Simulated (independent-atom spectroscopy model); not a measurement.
## LuGeRu: electron backscattering and penetration

Material: LuGeRu, density 10.833 g/cm³ (from a cell in the Crystallography Open Database). Monte Carlo simulation with 6000 electron tracks, free-atom Dirac elastic cross sections and the Joy-Luo stopping power; no straggling, secondaries or channelling.

Beam tilt 0° from the normal.

```
beam (keV)  backscatter coefficient  mean exit energy / beam energy  depth holding 99 % of tracks (nm)  median deposition depth (nm)  radius holding 90 % of exits (nm)
         5                     0.40                            0.73                                110                            31                                 53
        15                     0.40                            0.74                                540                           170                                290
        25                     0.41                            0.75                               1300                           380                                670
```

Run: 1.5 s of CPU time on 1 thread of Intel(R) Xeon(R) Processor @ 2.60GHz (shared host), peak memory 0.87 GiB.
